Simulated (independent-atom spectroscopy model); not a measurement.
# X-ray reflectivity of TiN / IrO₂ / GaN

Model calculation of the specular X-ray reflectivity by Parratt recursion with Névot-Croce roughness and Henke factors; no beam divergence or background; θ is the grazing angle of incidence, not 2θ. Photon energy 6930.3 eV; layers from the top.

| layer | density (g/cm³) | thickness (nm) | roughness of its top (nm) |
| --- | --- | --- | --- |
| TiN | 4.51 | 2.71 | 0.3 |
| IrO₂ | 10.99 | 54.8 | 0.52 |
| GaN | 6.15 | substrate | 0.27 |

(θ (°), log₁₀ R): (0.070, -0.01), (0.090, -0.02), (0.110, -0.02), (0.130, -0.02), (0.150, -0.03), (0.170, -0.03), (0.190, -0.04), (0.210, -0.04), (0.230, -0.05), (0.250, -0.05), (0.270, -0.06), (0.290, -0.06), (0.310, -0.07), (0.330, -0.08), (0.350, -0.09), (0.370, -0.10), (0.390, -0.11), (0.410, -0.13), (0.430, -0.16), (0.450, -0.19), (0.470, -0.25), (0.490, -0.36), (0.510, -0.55), (0.530, -0.77), (0.550, -0.95), (0.570, -1.16), (0.590, -1.25), (0.610, -1.47), (0.630, -1.59), (0.650, -1.63), (0.670, -1.92), (0.690, -1.99), (0.710, -1.96), (0.730, -2.27), (0.750, -2.49), (0.770, -2.30), (0.790, -2.48), (0.810, -3.06), (0.830, -2.85), (0.850, -2.71), (0.870, -3.12), (0.890, -4.12), (0.910, -3.27), (0.930, -3.19), (0.950, -3.73), (0.970, -4.68), (0.990, -3.83), (1.010, -3.73), (1.030, -3.77), (1.050, -3.87)

The reflectivity stays below one half from 0.49° on. Away from its ends the grid shows 5 minima deeper than 0.02 in log₁₀ R, and log₁₀ R is -3.9 at 1.05°.
